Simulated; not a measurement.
An unnamed-code run. Input:

Unnamed-code input:
```yaml
crystal:
  lattice:
    - [1.975711021, 1.1406772898, 6.6668053166]
    - [-1.975711021, 1.1406772898, 6.6668053166]
    - [0.0, -2.2813545796, 6.6668053166]
  atoms:
    - { symbol: La, position: [0.0906698766, 0.0906698766, 0.0906698766] }
    - { symbol: La, position: [0.9093301234, 0.9093301234, 0.9093301234] }
    - { symbol: F, position: [0.3717320081, 0.3717320081, 0.3717320081] }
    - { symbol: F, position: [0.6282679919, 0.6282679919, 0.6282679919] }
kpoints:
  mp_grid: { grid: [12, 12, 12] }
hamiltonian:
  xc: r2scan
  dispersion: d4
  pseudopotentials: { paw: { folder: ./paw }, kind: paw }
scf:
  occupations: { method: gaussian, width: 0.05 }
relax:
  f_tol: 0.002
  max_steps: 60
  cell: { stress_tol: 0.008 }
output: { eigenvalues: true }
```

Output (shortened):

```
Relaxation: its limit of steps is 60 (relax.max_steps)
basis.fft_grid_basis auto: the FFT boxes are laid along the combinations [[1, 0, -1], [0, 1, -1], [0, 0, 1]] of the cell's own vectors, 3.951, 3.951 and 7.046 …
Pseudopotentials: kind: paw
Pseudopotential: La, paw, valence charge 11
Pseudopotential: F, paw, valence charge 7
Functional definition: r2SCAN
Crystal: 4 atoms, lattice volume = 90.148 Å³
Basis set: ecut = 500 eV, 2293 PW (Γ), FFT grids on a1−a3, a2−a3, a3, exchange–correlation on 120×120×216 points (64 copies of the dense FFT grid, shifted against one another)
Bands: 22, of which v1, the nominal top of the filled ones, is band 18 counted from 1 (17 counted from 0)
Symmetry: 12 space group operations
Space group: R-3m (ITA 166), of the structure as read, at distance tolerance 4.5e-5 Å
k-points: 189 of 1728
PAW frozen core: La, regenerated for the run's functional
PAW frozen core: F, regenerated for the run's functional
Initial density: superposition of atomic densities (chi_scale 0.1, normalization cell, long waves kept (reshape's long-wave potential 0.68 eV rms))
Initial wavefunctions: pseudopotential atomic-orbital guess
Eigensolver: davidson
Functional: x = r2scan, c = r2scan; τ floored in thin density (d = 2e-4 eV/Å³)
all-band conjugate gradients solve this SCF's bands
SCF 1 converged in 13 iterations: F = -14154.117520 eV  dr2 = 2.46e-8
relax step   1: F+E_penalty+E_count = -14154.11752027 eV  Δ(F+E_penalty+E_count) = +0.000e0 eV  max|allowed force component| = 6.017e-3 eV/Å  Δτ_max = 0.0000 Å  P = +0.013 GPa  Ω = 90.148 Å³  (13 SCF iters, dr2 threshold 1.00e-7 eV, accepted)
density extrapolation: transplant  |δρ|_rms = 5.501e-2 e/Å³  SAD shift = 1.560e-2 e/Å³
Crystal: 4 atoms, lattice volume = 90.378 Å³
Basis set: ecut = 500 eV, 2299 PW (Γ), FFT grids on a1−a3, a2−a3, a3, exchange–correlation on 120×120×216 points (64 copies of the dense FFT grid, shifted against one another)
Initial density: handed on by an earlier stage of this run
Initial wavefunctions: those handed on with the density
SCF 2 converged in 9 iterations: F = -14154.116479 eV  dr2 = 3.73e-10
relax step   2: F+E_penalty+E_count = -14154.11647874 eV  Δ(F+E_penalty+E_count) = +1.042e-3 eV  max|allowed force component| = 8.012e-2 eV/Å  Δτ_max = 0.0132 Å  P = +0.026 GPa  Ω = 90.378 Å³  energy of the carried Pulay correction = -1.008e-4 eV  (9 SCF …
density extrapolation: transplant  |δρ|_rms = 5.494e-2 e/Å³  SAD shift = 1.450e-2 e/Å³
Crystal: 4 atoms, lattice volume = 90.166 Å³
SCF 3 converged in 12 iterations: F = -14154.117519 eV  dr2 = 3.91e-13
relax step   3: F+E_penalty+E_count = -14154.11751854 eV  Δ(F+E_penalty+E_count) = +1.732e-6 eV  max|allowed force component| = 1.342e-3 eV/Å  Δτ_max = 0.0009 Å  P = +0.013 GPa  Ω = 90.166 Å³  energy of the carried Pulay correction = -8.023e-6 eV  (12 SCF iters, accepted)
density extrapolation: transplant  |δρ|_rms = 5.501e-2 e/Å³  SAD shift = 2.281e-4 e/Å³
Crystal: 4 atoms, lattice volume = 90.181 Å³
SCF 4 converged in 7 iterations: F = -14154.117513 eV  dr2 = 1.10e-10
relax step   4: F+E_penalty+E_count = -14154.11751268 eV  Δ(F+E_penalty+E_count) = +5.852e-6 eV  max|allowed force component| = 1.735e-3 eV/Å  Δτ_max = 0.0001 Å  P = -0.001 GPa  Ω = 90.181 Å³  energy of the carried Pulay correction = -1.461e-5 eV  (7 SCF …
density extrapolation: transplant  |δρ|_rms = 5.501e-2 e/Å³  SAD shift = 5.369e-4 e/Å³
Crystal: 4 atoms, lattice volume = 90.186 Å³
SCF 5 converged in 6 iterations: F = -14154.117512 eV  dr2 = 2.25e-10
relax step   5: F+E_penalty+E_count = -14154.11751175 eV  Δ(F+E_penalty+E_count) = +9.368e-7 eV  max|allowed force component| = 5.818e-4 eV/Å  Δτ_max = 0.0003 Å  P = +0.004 GPa  Ω = 90.186 Å³  energy of the carried Pulay correction = -1.680e-5 eV  (6 SCF …
density extrapolation: transplant  |δρ|_rms = 5.500e-2 e/Å³  SAD shift = 7.641e-4 e/Å³
Crystal: 4 atoms, lattice volume = 90.198 Å³
SCF 6 converged in 7 iterations: F = -14154.117507 eV  dr2 = 3.83e-11
relax step   6: F+E_penalty+E_count = -14154.11750717 eV  Δ(F+E_penalty+E_count) = +4.574e-6 eV  max|allowed force component| = 5.817e-4 eV/Å  Δτ_max = 0.0004 Å  P = +0.005 GPa  Ω = 90.198 Å³  energy of the carried Pulay correction = -2.207e-5 eV  (7 SCF …
Crystal: 4 atoms, lattice volume = 90.198 Å³
Initial wavefunctions: pseudopotential atomic-orbital guess (no wavefunctions were taken with the density)
SCF 7 converged in 6 iterations: F = -14154.117530 eV  dr2 = 6.25e-13
relax step   7: F+E_penalty+E_count = -14154.11753012 eV  Δ(F+E_penalty+E_count) = -2.294e-5 eV  max|allowed force component| = 5.712e-4 eV/Å  Δτ_max = 0.0000 Å  P = +0.005 GPa  Ω = 90.198 Å³  stress off target by 7.17e-3 GPa  SCF on the basis re-selected at …
SCF converged after 6 iterations
Stability not checked: this state was not tested for a lower state beside it, because too few of the mixer's solves of this state at the end of the SCF gave a …
Free energy (F): -14154.117530 eV
Harris-Foulkes:  -14154.117530 eV  (|F-HF|=3.64e-12)
Internal energy: -14154.111069 eV  (E = F + TS)
E sigma→0 (E₀):  -14154.114300 eV
Entropy (-TS):   -0.006461 eV (-1.615 meV/atom)
Fermi energy:    10.661613 eV
--- Per-component energies (eV) ---
  E_band       = -161.740755
  E_kinetic    = 768.989906
  E_local      = -2035.239399  (includes V_loc(G=0)·N_el)
  E_nonlocal   = 346.257041
  E_hartree    = 781.086290
  E_xc         = -421.856887
  E_vxc        = -537.458153  (∫ρ·V_xc dr)
  E_paw        = -11292.497570  (= ΣΔE_a)
  E_vpaw       = -298.612529  (= ΣTr[D̂ρ^β])
  E_aug_tail   = 0.000567  (compensation charges beyond the density's cutoff)
  E_vtau       = 32.149227  (kinetic-family band-sum trace: ∫τ·v_τ [+ j·A + Jᵃ·Aᵃ] dr)
  E_ewald      = -2300.670333
  E_disp       = -0.254348  (pairwise vdW)
  E_core_change = 0.073663  (= ΣΔE_core)
  E_smearing   = -0.006461  (= −TS)
  E_closure    = 0.000000  (closes the sum)
  Σ components = -14154.117530   (vs F -14154.117530, Δ=0.00e0)
--- Forces (eV/Å), atoms counted from 1 ---
  atom   1  La     0.00000000     0.00000000     0.00057123
  atom   2  La     0.00000000     0.00000000    -0.00057123
  atom   3  F      0.00000000     0.00000000    -0.00019081
  atom   4  F      0.00000000     0.00000000     0.00019081
  max |Σ_I F_I| component: 0.0 eV/Å
--- Stress (GPa, compression-positive) ---
        0.007173       0.000000       0.000000
        0.000000       0.007173       0.000000
        0.000000       0.000000       0.000186
  P = ⅓ Tr σ = 0.0048 GPa (0.048 kbar)
  The stress holds the Pulay correction. Without it, at fixed plane waves, as pw.x and ABINIT print it: P = -0.0654 GPa
  The stress includes an estimate of the error left by incomplete SCF convergence (largest component  0.0000 GPa …
--- Band table (eV; the first three rows and the last of 189) ---
  k-point 0: bands = ["-23.7933", "-23.6443", "-16.3853", "-16.0164", "-7.3083", "-6.6970", "-6.6970", "-6.6737", "-6.6737", "-6.2881", "2.7633", "2.7633", "2.9439", "3.4053", "3.4053", "3.5037", "8.8217", "10.5010", "11.5168", "12.1396", "12.1396", "12.4412"]…
  k-point 1: bands = ["-23.7835", "-23.6381", "-16.3914", "-16.0334", "-7.3302", "-6.7282", "-6.7146", "-6.6846", "-6.6679", "-6.3023", "2.7586", "2.7807", "2.9390", "3.4153", "3.4318", "3.5576", "8.9554", "10.5368", "11.4497", "12.0734", "12.1567", "12.4136"]…
  k-point 2: bands = ["-23.7563", "-23.6213", "-16.4077", "-16.0808", "-7.3769", "-6.7968", "-6.7593", "-6.7173", "-6.6854", "-6.3368", "2.7470", "2.8262", "2.9191", "3.4755", "3.5037", "3.6920", "9.2755", "10.6256", "11.2709", "11.9482", "12.2045", "12.3803"]…
  k-point 188: bands = ["-23.7281", "-23.7115", "-16.3791", "-16.0208", "-6.9070", "-6.7557", "-6.7557", "-6.7363", "-6.6133", "-6.6133", "2.7840", "2.7840", "2.9390", "3.3728", "3.3728", "3.4692", "9.6779", "10.0207", "12.1841", "12.2132", "12.2455", "12.2455"]
  band table: 22 of 22 bands, residual norms ≤ 1.0e-3 eV
--- Relaxed structure (6 steps of the walk, 5 accepted, 1 SCFs on fresh bases) ---
  F+E_penalty+E_count = -14154.11753012 eV   max|allowed force component| = 5.712e-4 eV/Å   (the final SCF, on the basis selected at the relaxed cell)
to start a new deck from the relaxed geometry:
  cell:  # Å, volume = 90.1982 Å³
    - [1.976123277356208, 1.1409153061334922, 6.667747514026059]
    - [-1.976123277356208, 1.1409153061334922, 6.667747514026059]
    - [0.0, -2.2818306122669845, 6.667747514026059]
  atoms:
    - { symbol: La, position: [0.09061670131391414, 0.09061670131391414, 0.09061670131391414] }
    - { symbol: La, position: [0.9093832986860858, 0.9093832986860858, 0.9093832986860858] }
    - { symbol: F, position: [0.37174072410981635, 0.37174072410981635, 0.37174072410981635] }
    - { symbol: F, position: [0.6282592758901834, 0.6282592758901834, 0.6282592758901834] }
```

Cost: around 5 core-minutes (rough) on shared cores.

The start of the workflow was typed in or built on a structure type; neither database checked (COD, Materials Project) lists it. Its standing as an ambient phase is unchecked. The cell was relaxed with r²SCAN+D4 under the symmetry of its start; whether a distortion lowers the energy is not shown. Spin–orbit coupling is left out wherever it is not named.

Potentials: the earlier of the program's two PAW sets. The files were generated under PBE; for other functionals the program regenerates the frozen cores, and for LDA and PBEsol the local potential too.

The unnamed code is a plane-wave DFT program.
